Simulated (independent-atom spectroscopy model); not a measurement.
**X-ray reflectivity of ZnSe / C / Si**

Simulated: specular X-ray reflectivity by Parratt recursion with Névot-Croce roughness and Henke factors; no beam divergence or background; θ is the grazing angle of incidence, not 2θ. Photon energy 10000 eV; layers from the top.

| layer | density (g/cm³) | thickness (nm) | roughness of its top (nm) |
| --- | --- | --- | --- |
| ZnSe | 5.06 | 48 | 0.71 |
| C | 2.01 | 2.13 | 0.71 |
| Si | 2.33 | substrate | 0.57 |

```csv
θ (°),log₁₀ R
0.07,-0.02
0.09,-0.03
0.11,-0.03
0.13,-0.04
0.15,-0.05
0.17,-0.07
0.19,-0.09
0.21,-0.12
0.23,-0.21
0.25,-0.61
0.27,-0.84
0.29,-1.19
0.31,-1.21
0.33,-1.77
0.35,-1.47
0.37,-1.82
0.39,-2.12
0.41,-1.81
0.43,-2.20
0.45,-2.50
0.47,-2.12
0.49,-2.41
0.51,-2.96
0.53,-2.43
0.55,-2.54
0.57,-3.28
0.59,-2.82
0.61,-2.68
0.63,-3.23
0.65,-3.35
0.67,-2.90
0.69,-3.15
0.71,-3.93
0.73,-3.25
0.75,-3.19
0.77,-3.83
0.79,-3.79
0.81,-3.37
0.83,-3.63
0.85,-4.46
0.87,-3.72
0.89,-3.63
0.91,-4.25
0.93,-4.31
0.95,-3.82
0.97,-4.04
0.99,-4.92
1.01,-4.22
1.03,-4.06
1.05,-4.58
1.07,-4.89
1.09,-4.30
1.11,-4.42
1.13,-5.23
1.15,-4.77
1.17,-4.51
1.19,-4.88
1.21,-5.49
1.23,-4.82
1.25,-4.81
```

The reflectivity stays below one half from 0.25° on. Away from its ends the grid shows 14 minima deeper than 0.02 in log₁₀ R, and log₁₀ R is -4.8 at 1.25°. Above the critical angle this step would barely resolve the fastest fringes.
